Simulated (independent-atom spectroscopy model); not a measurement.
Simulated for a thin foil from relativistic binary-encounter-Bethe cross sections with tabulated yields, Coster-Kronig feeding and branching; no absorption or detector response. Only a fixed set of main lines is modelled (Kα, Kβ; from Sc Lℓ, Lη, Lα, Lβ1-4,6,15, Lγ1-3; from Gd Mα and Mβ, which are rough), and Siegbahn partners within 80 eV are merged at their weighted mean. Lines under 0.5 % are left out. Conditions: 80 keV beam, spectrum up to 10 keV.

Q: Every element of the compound shows at least one peak. Which elements are present, and in what ratio?

```
energy (keV)  relative intensity
       2.307               100.0
       2.464                 6.2
       2.996                94.2
       3.147                54.8
```

In this model the signal per atom, relative to the largest, is 0.531 for the peak at 2.307, 1.00 for the peak at 2.996.

A: ThS₂. Assignments: 2.307 S Kα1,2, 2.464 S Kβ1,3, 2.996 Th Mα1,2, 3.147 Th Mβ. Intensity over signal per atom gives S 100.0/0.531 ≈ 190, Th 94.2/1.00 ≈ 94, in the ratio 2 : 1.
